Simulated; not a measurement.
Simulated. Plane-wave DFT: natural occupations of the f shells on orthogonalised atomic orbitals at the end of the run, rising, by spin; atoms or cell relaxed as the task says.

```
cell
1.0
     3.9503    0.0000    0.0000
     0.0000    5.2761    0.0000
     0.0000    0.0000    8.9692
Eu Zn Ni
2 5 5
Direct
  0.0000 0.5000 0.0000
  0.0000 0.0000 0.5000
  0.5000 0.0000 0.0000
  0.5000 0.7473 0.2571
  0.5000 0.2527 0.7429
  0.5000 0.2527 0.2571
  0.5000 0.7473 0.7429
  0.0000 0.5000 0.3422
  0.0000 0.0000 0.8337
  0.0000 0.0000 0.1663
  0.0000 0.5000 0.6578
  0.5000 0.5000 0.5000
```

Starting moments (μB): Eu number 1 7.31, Eu number 2 7.26; others 0.

| quantity | value |
| --- | --- |
| cell charge | 0 e |
| spin | collinear |
| scf start | atoms |
| lower state search | off |
| functional | PBE |
| wave cutoff | 420 eV |
| k mesh | 8, 6, 4 |
| k shift | 0, 0, 0 mesh steps |
| gaussian smearing | 0.05 eV |
| task | relax cell and atoms |

Question: How are the f shells occupied at the end?

Answer: 

| shell atom | shell element | shell spin | shell occupation 1 (e) | shell occupation 2 (e) | shell occupation 3 (e) | shell occupation 4 (e) | shell occupation 5 (e) | shell occupation 6 (e) | shell occupation 7 (e) |
| --- | --- | --- | --- | --- | --- | --- | --- | --- | --- |
| 1 | Eu | up | 0.95 | 0.96 | 0.96 | 0.96 | 0.96 | 0.97 | 0.98 |
| 1 | Eu | down | 0 | 0 | 0 | 0.01 | 0.01 | 0.01 | 0.01 |
| 2 | Eu | up | 0.94 | 0.95 | 0.95 | 0.96 | 0.96 | 0.97 | 0.98 |
| 2 | Eu | down | 0 | 0 | 0.01 | 0.01 | 0.01 | 0.01 | 0.01 |

Caveats: 4f shell without a U, which puts 4f levels too near the Fermi level; occupations loosely converged; open f or d shells may hold a state above the lowest.

The PBE cell relaxation behind this (12 atoms in its input) took 4.1 min on 8 threads of Arm Neoverse V2, with a peak memory of 2.5 GiB. Command: `dft run input.yaml --threads 8 --pin off --max-ram 14336MiB --backend cpu --events-out ev --progress --plain --runs-dir out`. The host was shared, and the program was a development build.
